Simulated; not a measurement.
**Does relaxation matter for the field gradients of Ba₂Mg₃Al?**

Start: a measured structure from the Crystallography Open Database (COD), taken as it stands.

Space group P6_3/mmc (No. 194); a = 6.2889, c = 20.6050 Å, γ = 120.00°.

```
site  Wyckoff  site symmetry       x       y       z
 Ba1       4e            3m.  0.0000  0.0000  0.4054
 Ba5       4f            3m.  0.3333  0.6667  0.3444
 Mg9       6h            mm2  0.3203  0.1601  0.2500
Mg15       6g          .2/m.  0.0000  0.5000  0.5000
  Al       4f            3m.  0.3333  0.6667  0.6442
```

One atom of each set is listed.

Method: Kohn–Sham DFT, PBE, plane waves and PAW, scalar-relativistic, 420 eV cutoff, Γ-centred 6×6×2 k-points, Fermi–Dirac smearing 0.05 eV.

The largest force at the start is 0.69 eV/Å. Relaxing the ions at fixed cell moves them by 0.352 Å at most (atom 23, Al) and 0.166 Å rms. End positions:

Ba1 (0.0000, 0.0000, 0.4001)
Ba5 (0.3333, 0.6667, 0.3463)
Mg9 (0.3459, 0.1729, 0.2500)
Mg15 (0.0000, 0.5000, 0.5000)
Al (0.3333, 0.6667, 0.6271)

| site | moved (Å) | first shell before | first shell after | V_zz before (10²¹ V/m²) | η before |
| --- | --- | --- | --- | --- | --- |
| Ba1 | 0.109 | 9 Mg at 3.65–3.70 Å, 3 Al at 3.77 Å, 4 Ba at 3.84–3.90 Å | 9 Mg at 3.62–3.76 Å, 3 Al at 3.67 Å, 4 Ba at 3.80–4.12 Å | 0.96 | 0.00 |
| Ba5 | 0.039 | 3 Al at 3.64 Å, 9 Mg at 3.68–3.70 Å, 4 Ba at 3.84–3.89 Å | 9 Mg at 3.65–3.72 Å, 3 Al at 3.67 Å, 4 Ba at 3.80–3.97 Å | 1.44 | 0.00 |
| Mg9 | 0.139 | 2 Al at 2.88 Å, 4 Mg at 3.02–3.27 Å, 6 Ba at 3.65–3.70 Å | 4 Mg at 3.03–3.26 Å, 2 Al at 3.08 Å, 6 Ba at 3.62–3.72 Å | 0.72 | 0.12 |
| Mg15 | 0.000 | 4 Mg at 3.14 Å, 2 Al at 3.48 Å, 6 Ba at 3.68–3.70 Å | 4 Mg at 3.14 Å, 2 Al at 3.19 Å, 6 Ba at 3.65–3.76 Å | 0.74 | 0.64 |
| Al | 0.352 | 3 Mg at 2.88 Å | 6 Mg at 3.08–3.19 Å, 6 Ba at 3.67 Å | 1.14 | 0.00 |

(1) What are V_zz and η after the relaxation?

Answers

(1) 

```tsv
site	V_zz after	η after	change of V_zz
Ba1	1.28	0.00	+0.32
Ba5	-2.17	0.00	-3.61
Mg9	-0.22	0.71	–
Mg15	-0.43	0.52	–
Al	1.06	0.00	-0.08
```

The largest change of V_zz along a kept axis is on Ba5, from 1.44 to -2.17. V_zz changes sign on Ba5 (same axis). On Mg15, Mg9 the largest principal value lies along another axis in the second run, so the two V_zz can't be compared directly.

The run finds no gap above 0.1 eV (a metal, or nearly one), so the gradients can move by 10 % or more with the k-mesh. Without spin–orbit coupling (the program notes it for Ba) the gradients can shift by some per cent, and by up to a factor of two, as the program warns.

Of two timed runs behind this (inputs of 24 atoms), the shorter took 22 s of wall time and the longer 58 s, on 2 threads of AMD EPYC 9R45 (Zen 5). Launch command: `dft run input.yaml --threads 2 --pin off --max-ram 5120MiB --backend cpu --events-out ev --progress --plain --runs-dir out`. The hosts were shared with other jobs. The program was a development build.
